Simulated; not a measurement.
In plane-wave PAW PBE, SiCO₄ in the tetragonal phase (I-4; Si on 2a, C on 2c, O on 8g) relaxes to a = 4.427 Å, c = 6.601 Å. Si has 4 nearest neighbours from 1.64 Å (tetrahedral); C has 4 nearest neighbours from 1.39 Å (tetrahedral). Against the elements it lies at -1.78 eV/atom, with no fitted shifts.

The Kohn–Sham gap is 6.89 eV (indirect). The valence maximum lies at M and the conduction minimum at Γ. Electrons at the band edge weigh 0.56 mₑ (isotropic).

The bulk modulus is 65.3 GPa.

The start of the workflow was typed in or built on a structure type; neither database checked (COD, Materials Project) lists it. Whether it is the stable phase at ambient conditions was not checked. The cell was relaxed with PBE under the symmetry of its start; its stability against distortions is not shown here. The volume moved by 18 % from the start of the relaxation. The references are the lowest solids computed at this level, not always the standard phases (solids in place of the gases).

Potentials: the earlier of the program's two PAW sets.
